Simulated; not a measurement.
WC:
```xyz
2
Lattice="0.0000 2.1728 2.1728 2.1728 0.0000 2.1728 2.1728 2.1728 0.0000" Properties=species:S:1:pos:R:3 pbc="T T T"
W      0.0000     0.0000     0.0000
C      2.1728     2.1728     2.1728
```

Relaxed with PBEsol. Special points in fractions of this cell's reciprocal vectors: Γ (0.000, 0.000, 0.000); X (0.500, 0.000, 0.500); U (0.625, 0.250, 0.625); K (0.375, 0.375, 0.750); L (0.500, 0.500, 0.500); W (0.500, 0.250, 0.750).

Task: List the band energies nearest the Fermi level at these points for PBEsol (plane waves, PAW).

Result: In eV from the Fermi level; about four levels below and three above (degenerate sets whole), none deeper than 8.9 eV; … stands for higher levels left out; points with the same levels are listed once.

| k | below | above |
|---|---|---|
| Γ | -1.13 -1.13 -1.13 -1.05 -1.05 | … |
| X | -6.06 -5.70 -2.57 -2.57 | 0.85 2.34 2.34 |
| U | -7.19 -6.07 -5.04 -1.80 | 1.45 2.59 4.99 |
| L | -6.83 -6.83 | 1.05 1.05 2.38 |
| W | -6.53 -6.25 -6.25 | 0.46 0.46 2.35 |

Space group Fm-3m (rock salt). The workflow started from a Materials Project entry (that database holds measured and hypothetical structures alike); the Crystallography Open Database copy checked does not list it. It is not the phase usual at ambient conditions (space group No. 187). The PBEsol relaxation kept the symmetry of its start; whether a distortion lowers the energy is not shown. The run is not spin-polarised. Its formation energy is positive at this level, so the cell may be metastable or incomplete. Spin–orbit coupling is left out wherever it is not named.

Potentials: the earlier of the program's two PAW sets. The files were generated under PBE; for other functionals the program regenerates the frozen cores, and for LDA and PBEsol the local potential too.
